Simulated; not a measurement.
Nb:
```
CELL_PARAMETERS angstrom
      4.83287     0.00000     0.00000
     -2.41644     4.18539     0.00000
      0.00000     0.00000     2.64634
ATOMIC_POSITIONS crystal
  Nb 0.00000 0.00000 0.00000
  Nb 0.66667 0.33333 0.50000
  Nb 0.33333 0.66667 0.50000
```

Relaxed with PBEsol. Special points in fractions of this cell's reciprocal vectors: Γ (0.000, 0.000, 0.000); M (0.500, 0.000, 0.000); K (0.333, 0.333, 0.000); A (0.000, 0.000, 0.500); L (0.500, 0.000, 0.500); H (0.333, 0.333, 0.500).

Problem. List the band energies nearest the Fermi level at these points for plane-wave PAW PBEsol.

Solution. In eV from the Fermi level; about four levels below and three above (degenerate sets whole), none deeper than 8.9 eV; points with the same levels are listed once.

```json
[
 {"k": "Γ", "below": "-1.22 -1.22 -1.22 -1.22 -1.08", "above": "0.60 0.60 3.04 3.04"},
 {"k": "M", "below": "-1.90 -1.66 -1.11 -0.96", "above": "1.60 2.05 3.14"},
 {"k": "K", "below": "-1.65 -0.29 -0.03 -0.03", "above": "2.72 2.75 2.75"},
 {"k": "A", "below": "-1.90 -0.72 -0.14 -0.14", "above": "1.17 1.17 3.76 3.76"},
 {"k": "L", "below": "-2.57 -1.25 -1.04 -0.71", "above": "0.87 0.87 1.84"},
 {"k": "H", "below": "-2.57 -2.57 -2.09 -2.09 -1.30", "above": "0.08 0.08 0.90 0.90"}
]
```

Space group P6/mmm. The start of the workflow was typed in or built on a structure type; neither database checked (COD, Materials Project) lists it. It is not the phase usual at ambient conditions (space group No. 229). Symmetry was held in the PBEsol relaxation. At this level the phase is dynamically unstable (imaginary phonons). No spin polarisation was allowed. Spin–orbit coupling is left out wherever it is not named.

Potentials: the earlier of the program's two PAW sets. The files were generated under PBE; for other functionals the program regenerates the frozen cores, and for LDA and PBEsol the local potential too.
